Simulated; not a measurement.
Relaxed candidate structures of SiS₂:

A. Pa-3 (No. 205), cP12; a = b = c = 5.7271 Å, α = β = γ = 90.00°; Si 4a (0.000, 0.000, 0.000); S 8c (0.347, 0.347, 0.347)

B. Fm-3m (No. 225), cF12, fluorite type; a = 5.9055 Å, b = 5.9055 Å, c = 5.9055 Å, α = 90.00°, β = 90.00°, γ = 90.00°; Si 4a (0.000, 0.000, 0.000); S 8c (0.250, 0.250, 0.250)

C. P6₃/mmc (No. 194), hP6, AFLOW prototype AB2_hP6_194_c_f (C7, as in MoS2); a = 3.231 Å, b = 3.231 Å, c = 12.721 Å, α = 90.00°, β = 90.00°, γ = 120.00°; Si 2c (0.333, 0.667, 0.250); S 4f (0.667, 0.333, 0.136)

D. Fd-3m, origin choice 1 (No. 227), cF24, AFLOW prototype A2B_cF24_227_c_a (C9, as in SiO2); a = 9.6718 Å, b = 9.6718 Å, c = 9.6718 Å, α = 90.00°, β = 90.00°, γ = 90.00°; S 16c (0.125, 0.125, 0.125); Si 8a (0.000, 0.000, 0.000)

Problem. Put the candidates in order of energy per atom, lowest first, for r2SCAN (plane waves to 500 eV, PAW, scalar-relativistic).

Solution. A (reference), C (+0.05 eV/atom), D (+0.19 eV/atom), B (+0.69 eV/atom)

The lowest structure calculated, Ibam, oI12, AFLOW prototype A2B_oI12_72_j_a (C42, as in SiS2), is not among these; it lies 0.59 eV/atom below the lowest of them. Probably no minimum, since a slightly shaken restart fell lower: Fm-3m, cF12, fluorite type (by 1.24 eV/atom, to C2/m); P6₃/mmc, hP6, AFLOW prototype AB2_hP6_194_c_f (C7, as in MoS2) (by 0.56 eV/atom, to P4₂/nmc). 1 run with a doubtful electronic state, a coarser numerical grid, an end not at rest or a source that can't be used is left out. 9 generated cells of layers, chains or molecules, poorly bound without dispersion, are left out. Each run could gain symmetry but not lose that of its start, so entries can be saddle points. All of these are generated cells (placed on structure types, drawn at random, substituted or restacked) that were not matched to a known phase here. Energies are at zero temperature and pressure, without zero-point motion. No spin polarisation in the result.
